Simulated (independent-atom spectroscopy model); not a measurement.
**X-ray reflectivity of Rh / SiO₂**

Calculated: specular X-ray reflectivity by Parratt recursion with Névot-Croce roughness and Henke factors; no beam divergence or background; θ is the grazing angle of incidence, not 2θ. Photon energy 8047.8 eV; layers from the top.

| layer | density (g/cm³) | thickness (nm) | roughness of its top (nm) |
| --- | --- | --- | --- |
| Rh | 11.15 | 3.56 | 0.27 |
| SiO₂ | 2.2 | substrate | 0.97 |

```tsv
θ (°)	log₁₀ R
0.1	-0.02
0.15	-0.03
0.2	-0.05
0.25	-0.21
0.3	-0.33
0.35	-0.45
0.4	-0.57
0.45	-0.70
0.5	-0.83
0.55	-0.97
0.6	-1.11
0.65	-1.25
0.7	-1.40
0.75	-1.56
0.8	-1.72
0.85	-1.89
0.9	-2.07
0.95	-2.25
1	-2.43
1.05	-2.61
1.1	-2.78
1.15	-2.94
1.2	-3.08
1.25	-3.18
1.3	-3.26
1.35	-3.32
1.4	-3.36
1.45	-3.40
1.5	-3.43
1.55	-3.47
1.6	-3.52
1.65	-3.57
1.7	-3.62
1.75	-3.67
1.8	-3.73
1.85	-3.80
1.9	-3.86
1.95	-3.92
2	-3.99
2.05	-4.05
2.1	-4.11
2.15	-4.17
2.2	-4.23
2.25	-4.28
2.3	-4.34
2.35	-4.39
2.4	-4.45
2.45	-4.50
2.5	-4.55
2.55	-4.60
2.6	-4.65
2.65	-4.70
2.7	-4.75
2.75	-4.80
2.8	-4.85
2.85	-4.90
2.9	-4.95
2.95	-4.99
3	-5.04
3.05	-5.09
```

The reflectivity stays below one half from 0.3° on. Away from its ends the grid shows no minima deeper than 0.02 in log₁₀ R, and log₁₀ R is -5.1 at 3.05°.
